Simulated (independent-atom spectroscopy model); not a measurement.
# X-ray fluorescence of ThB₄Mo

Material: ThB₄Mo, density 9.049 g/cm³ (from a cell in the Crystallography Open Database). Simulated primary fluorescence of a thick homogeneous sample (Sherman equation, xraylib cascade cross sections); no secondary enhancement or detector response. Only a fixed set of main lines is modelled (Kα, Kβ; from Sc Lℓ, Lη, Lα, Lβ1-4,6,15, Lγ1-3; from Gd Mα and Mβ, which are rough), and Siegbahn partners within 80 eV are merged at their weighted mean. Lines under 1 keV or 0.3 % are left out.

Input settings:

```yaml
task: "xrf"
elements: ["Th", "B", "Mo"]
counts: [1, 4, 1]
density: 9.049   # g/cm^3
photon_energy: 30.0   # keV
incidence_angle: 90   # deg
take_off_angle: 30   # deg
```

Conditions: 30 keV photons, incidence 90°, take-off 30° from the surface.

```tsv
energy (keV)	assignment	relative intensity	depth (μm)
2.293	Mo Lα1,2	0.39	0.55
2.996	Th Mα1,2	1.6	0.56
3.147	Th Mβ	1.2	0.63
11.118	Th Lℓ	4.6	4.9
12.809	Th Lα2	10.6	6.6
12.968	Th Lα1	96.0	6.7
14.511	Th Lη	2.3	8.4
14.970	Th Lβ6	2.2	8.9
15.619	Th Lβ2,15	31.5	9.7
15.641	Th Lβ4	9.6	9.7
16.202	Th Lβ1	100.0	10
16.426	Th Lβ3	5.4	6.0
17.374	Mo Kα2	39.2	6.8
17.479	Mo Kα1	75.8	6.8
18.980	Th Lγ1	17.5	8.1
19.304	Th Lγ2	2.2	8.4
19.505	Th Lγ3	2.4	8.6
19.601	Mo Kβ1,3	24.6	8.7
19.965	Mo Kβ2	3.0	7.1
```

The depth is the 1/e sampling depth of each line in this geometry.

**Question.** How do the shares of the listed intensity compare with the atomic fractions?

**Answer.** Th: 66.7 % of the intensity, 16.7 % of the atoms; Mo: 33.3 % of the intensity, 16.7 % of the atoms. Excitation, fluorescence yield and absorption in the matrix differ from line to line. No peak is listed for B (not excited, outside the range or under the cut).
